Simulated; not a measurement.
In the unnamed program at the LDA level (PAW), AlN in the rock salt structure (Fm-3m) relaxes to a = 4.010 Å. Al has 6 nearest neighbours from 2.01 Å (octahedral); N has 6 nearest neighbours from 2.01 Å (octahedral). Against the elements it lies at -1570 meV/atom, with no fitted shifts.

The Kohn–Sham gap is 4.71 eV (indirect). The valence maximum lies at Γ and the conduction minimum at X (3 equivalent valleys). The electron mass is 0.34, 0.34, 0.59 mₑ (principal values).

The bulk modulus is 276 GPa. The relaxed-ion elastic constants in GPa are C11 = 481, C12 = 175, C44 = 326. The elastic constants imply a Debye temperature near 1230 K. Perturbation theory gives ε∞ = 5.04. Letting the ions move raises it to ε0 = 17.7. Born charges are Al +2.95, N -2.95 e. The phonon dispersion is stable (no imaginary branch). Without the LO–TO term the highest mode at Γ lies at 14.33 THz.

This is a known high-pressure phase of the composition, computed here at zero pressure and temperature. Symmetry was held in the LDA relaxation. The volume moved by -39 % from the start of the relaxation. The references are the lowest solids computed at this level, not always the standard phases (solids in place of the gases).

Potentials: the earlier of the program's two PAW sets. The files were generated under PBE; for other functionals the program regenerates the frozen cores, and for LDA and PBEsol the local potential too.
